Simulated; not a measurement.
CuF$_{2}$ in space group P2_1/c (No. 14; Cu on 2a, F on 4e) under volume change, DFT-PBE with PAW potentials, shape and atoms relaxed at each volume.

| V (Å³/atom) | E − E(relaxed) (meV/atom) | P (GPa) |
|---|---|---|
| 11.238 | 17.6 | 5.82 |
| 11.608 | 7.0 | 3.41 |
| 11.978 | 1.5 | 1.45 |
| 12.349 | 0.0 | 0.00 |
| 12.719 | 1.1 | -0.95 |
| 13.090 | 4.0 | -1.49 |
| 13.460 | 7.7 | -1.78 |

### Question
What does a third-order Birch–Murnaghan fit give for V₀, B₀ and B′?

### Answer
V₀ = 12.37 Å³/atom, B₀ = 37.0 GPa, B′ = 11.6.

The workflow started from an entry of the Crystallography Open Database (COD). Whether it is the stable phase at ambient conditions was not checked. Symmetry was held in the PBE relaxation; its stability against distortions is not shown here. The run is not spin-polarised. No Hubbard U is applied.

Potentials: the later of the program's two PAW sets.
